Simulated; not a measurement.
Relaxed-ion elastic tensor of AlN (wurtzite, P6_3mc) in GPa (Voigt order), PBEsol (plane waves, PAW); density 3.25 g/cm³, 10.46 Å³ per atom.

```
379  137  107  0.0  0.0  0.0
137  379  107  0.0  0.0  0.0
107  107  354  0.0  0.0  0.0
0.0  0.0  0.0  111  0.0  0.0
0.0  0.0  0.0  0.0  111  0.0
0.0  0.0  0.0  0.0  0.0  121
```

Q: Is the crystal mechanically stable?

A: Yes: the smallest eigenvalue of C is 111 GPa.

Q: Work out the Voigt, Reuss and Hill averages.

A: K_V = 201, K_R = 201, K_H = 201; G_V = 119, G_R = 119, G_H = 119 GPa.

Q: Give Young's modulus, Poisson's ratio, Pugh's ratio and the universal anisotropy index.

A: E = 9KG/(3K + G) = 298 GPa; ν = 0.25; K/G = 1.69 (near the Pugh limit of 1.75, no verdict); A_U = 5G_V/G_R + K_V/K_R − 6 = 0.03.

Q: Estimate the sound speeds and the Debye temperature.

A: v_l = √((K + 4G/3)/ρ) = 10500 m/s, v_t = √(G/ρ) = 6050 m/s, mean 6720 m/s; Θ = (h/k)(3n/4πV)^(1/3) v_m = 915 K.

Q: How much does each axis shrink under pressure?

A: Linear compressibilities β_i = Σ_j S_ij (j = 1 to 3): x 1.5, y 1.5, z 1.9 per TPa.

The PBEsol relaxation kept the symmetry of its start.

Potentials: the earlier of the program's two PAW sets. The files were generated under PBE; for other functionals the program regenerates the frozen cores, and for LDA and PBEsol the local potential too.
